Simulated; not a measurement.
Here is the system:

Co:
```
CELL_PARAMETERS angstrom
      0.00000     3.20701     3.20701
      3.20701     0.00000     3.20701
      3.20701     3.20701     0.00000
ATOMIC_POSITIONS crystal
  Co 0.75000 0.75000 0.75000
  Co 0.50000 0.50000 0.50000
  Co 0.12500 0.12500 0.62500
  Co 0.12500 0.62500 0.12500
  Co 0.12500 0.12500 0.12500
  Co 0.62500 0.12500 0.12500
```
The run is spin-polarised.

This is the PBEsol-relaxed structure.

Problem. All from plane-wave PAW PBEsol, unless another level is named. Give the magnetic order.

Solution. ferromagnetic.

Space group Fd-3m. The first step of the workflow began from a Materials Project structure, measured or hypothetical; the Crystallography Open Database copy checked does not list it. It is not the phase usual at ambient conditions (space group No. 194). The cell was relaxed with PBEsol under the symmetry of its start; whether a distortion lowers the energy is not shown. The final state is ferromagnetic, chosen from 4 collinear starts compared on coarse meshes (ties went to the first, and starts can fall back to one state), not a proven ground state.

Potentials: the later of the program's two PAW sets.
